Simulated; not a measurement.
BAsO₄ in space group I-4 (No. 82; As on 2a, B on 2c, O on 8g) under volume change, the unnamed program at the PBE level (PAW), shape and atoms relaxed at each volume.

```tsv
V (Å³/atom)	E − E(relaxed) (meV/atom)	P (GPa)	gap on the k-mesh (eV)
10.899	17.6	5.55	4.60
11.258	7.5	3.49	4.56
11.617	1.8	1.65	4.51
11.977	0.0	0.00	4.47
12.336	1.6	-1.44	4.41
12.695	6.3	-2.76	4.35
13.055	13.8	-3.96	4.28
```

Problem. What does a third-order Birch–Murnaghan fit give for V₀, B₀ and B′?

Solution. V₀ = 11.98 Å³/atom, B₀ = 51.8 GPa, B′ = 2.7.

Problem. How does the gap respond to pressure near equilibrium?

Solution. dE_g/d ln V ≈ -1.8 eV, so dE_g/dP = −(dE_g/d ln V)/B₀ ≈ 35 meV/GPa (for the gap sampled on this mesh).

The workflow started from an entry of the Crystallography Open Database (COD), which files this formula under 2 space groups. Its standing as an ambient phase is unchecked. The PBE relaxation kept the symmetry of its start; its stability against distortions is not shown here. Spin–orbit coupling is left out wherever it is not named.

Potentials: the later of the program's two PAW sets.
